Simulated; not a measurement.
Relaxation of CmSe₂ (UAs2-type structure), step by step

Computed with an electronic-structure code (plane waves, PAW, 420 eV cutoff): PBEsol, scalar-relativistic, collinear spin, Γ-centred 4×4×4 mesh, 0.05 eV Gaussian smearing. The datasets are the program's generated set soft_2.

The start was a prototype's sites filled with these elements; the Crystallography Open Database holds the compound in this structure.

```yaml
crystal:
  lattice:
    - [4.4423387193, 0.0, 0.0]
    - [0.0, 4.4423387193, 0.0]
    - [0.0, 0.0, 7.8319188225]
  atoms:
    - { symbol: Cm, position: [0.5, 0.0, 0.2058], spin: 7.1 }
    - { symbol: Cm, position: [0.0, 0.5, 0.7942], spin: 7.1 }
    - { symbol: Se, position: [0.5, 0.0, 0.6497] }
    - { symbol: Se, position: [0.0, 0.5, 0.3503] }
    - { symbol: Se, position: [0.0, 0.0, 0.0] }
    - { symbol: Se, position: [0.5, 0.5, 0.0] }
basis:
  ecutwfc: 420
  ecutrho_ratio: 4
kpoints:
  mp_grid: { grid: [4, 4, 4] }
hamiltonian:
  xc: pbesol
scf:
  occupations: { method: gaussian, width: 0.05 }
  lower_state_search: "off"
output:
  forces: true
  stress: true
  eigenvalues: true
  populations: true
magnetization:
  spin_polarized: true
relax:
  f_tol: 0.04
  max_steps: 40
  cell: { stress_tol: 0.4, fix: [volume] }
checkpoint:
  read: start.run
```

Launched as:
```sh
dft run input.yaml --threads 4 --pin off --max-ram 8192MiB --backend cpu --events-out ev --progress --plain --runs-dir out
```

Positions (Å) and forces (eV/Å) at the first step:

```xyz
6
Lattice="4.442 0.000 0.000 0.000 4.442 0.000 0.000 0.000 7.832" Properties=species:S:1:pos:R:3:forces:R:3 pbc="T T T"
Cm    2.221    0.000    1.612    0.000    0.000    2.991
Cm    0.000    2.221    6.220    0.000    0.000   -2.991
Se    2.221    0.000    5.088    0.000    0.000   -0.202
Se    0.000    2.221    2.744    0.000    0.000    0.202
Se    0.000    0.000    0.000    0.000    0.000    0.000
Se    2.221    2.221    0.000    0.000    0.000    0.000
```

Problem. Where does the relaxation end?

Solution. After 8 further evaluations the energy is 385.1 meV/atom lower and the largest force component 0.011 eV/Å; space group P4/nmm. The volume was held, and the pressure there is -7.8 GPa, so this isn't the equilibrium cell.
```xyz
6
Lattice="4.210 0.000 0.000 0.000 4.210 0.000 0.000 0.000 8.719" Properties=species:S:1:pos:R:3 pbc="T T T"
Cm    2.105    0.000    2.394
Cm    0.000    2.105    6.325
Se    2.105    0.000    5.502
Se    0.000    2.105    3.217
Se    0.000    0.000    0.000
Se    2.105    2.105    0.000
```

The course:

```tsv
step	E − E(end) (meV/atom)	largest force component (eV/Å)	P (GPa)	a (Å)	b (Å)	c (Å)	accepted
1	385.08	2.991	0.13	4.442	4.442	7.832	yes
2	210.02	2.187	-4.19	4.431	4.431	7.873	yes
3	78.37	0.840	-7.06	4.383	4.383	8.046	yes
4	11.91	0.235	-7.64	4.279	4.279	8.443	yes
5	6.38	0.429	-7.76	4.203	4.203	8.748	yes
6	1.16	0.091	-7.84	4.220	4.220	8.679	yes
7	0.83	0.052	-7.83	4.208	4.208	8.729	yes
8	0.72	0.010	-7.83	4.210	4.210	8.719	yes
9	0.00	0.011	-7.76	4.210	4.210	8.719	yes
```

Late in the path the plane-wave basis is renewed for the changed cell, which shifts energy and pressure at the same geometry (Pulay error), so rows before the renewal hold an offset.

The run read the state of its open shells from an earlier run, which isn't shown.

Step 2 in full:

```xyz
6
Lattice="4.431 0.000 0.000 0.000 4.431 0.000 0.000 0.000 7.873" Properties=species:S:1:pos:R:3:forces:R:3 pbc="T T T"
Cm    2.215    0.000    1.816    0.000    0.000    2.187
Cm    0.000    2.215    6.057    0.000    0.000   -2.187
Se    2.215    0.000    5.102    0.000    0.000   -0.307
Se    0.000    2.215    2.771    0.000    0.000    0.307
Se    0.000    0.000    0.000    0.000    0.000    0.000
Se    2.215    2.215    0.000    0.000    0.000    0.000
```


Without a U the 5f levels of Cm lie too near the Fermi level, so their share of the states there, and what hangs on it, is overstated. Scalar-relativistic only: spin–orbit splittings of the heavy atoms' levels are missing. No antiparallel order was tried. The k-mesh is coarse, so small energy differences aren't converged.

Timing: a run of the PBEsol fixed-volume relaxation behind this (6 atoms in its input) took 66 s on 4 threads of Arm Neoverse V2, with a peak memory of 0.75 GiB. The host was shared with other jobs. The program was a development build.
